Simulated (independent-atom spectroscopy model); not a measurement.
# X-ray reflectivity of Si / IrO₂ / Ta / SiC

Model calculation of the specular X-ray reflectivity by Parratt recursion with Névot-Croce roughness and Henke factors; no beam divergence or background; θ is the grazing angle of incidence, not 2θ. Photon energy 17479.3 eV; layers from the top.

```
layer  density (g/cm³)  thickness (nm)  roughness of its top (nm)
   Si             2.17            10.4                       0.32
 IrO₂            10.78            1.87                       0.22
   Ta            16.43             3.7                       0.35
  SiC             3.21       substrate                       0.71
```

(θ (°), log₁₀ R): (0.080, -0.01), (0.110, -0.02), (0.140, -0.10), (0.170, -0.25), (0.200, -0.33), (0.230, -0.43), (0.260, -0.64), (0.290, -0.96), (0.320, -1.23), (0.350, -1.46), (0.380, -1.83), (0.410, -2.52), (0.440, -3.61), (0.470, -3.31), (0.500, -3.45), (0.530, -3.52), (0.560, -3.15), (0.590, -3.06), (0.620, -3.27), (0.650, -3.80), (0.680, -4.72), (0.710, -5.22), (0.740, -5.05), (0.770, -4.22), (0.800, -3.82), (0.830, -3.72), (0.860, -3.81), (0.890, -3.97), (0.920, -3.97), (0.950, -3.89), (0.980, -3.89), (1.010, -4.02), (1.040, -4.24), (1.070, -4.46), (1.100, -4.52), (1.130, -4.44), (1.160, -4.39), (1.190, -4.44), (1.220, -4.60), (1.250, -4.81), (1.280, -4.93), (1.310, -4.90), (1.340, -4.88), (1.370, -4.95), (1.400, -5.14), (1.430, -5.41), (1.460, -5.65), (1.490, -5.66), (1.520, -5.58), (1.550, -5.56), (1.580, -5.63), (1.610, -5.79), (1.640, -6.01), (1.670, -6.13), (1.700, -6.05), (1.730, -5.92), (1.760, -5.87), (1.790, -5.90), (1.820, -6.02), (1.850, -6.15)

The reflectivity stays below one half from 0.2° on. Away from its ends the grid shows 8 minima deeper than 0.02 in log₁₀ R, and log₁₀ R is -6.1 at 1.85°.
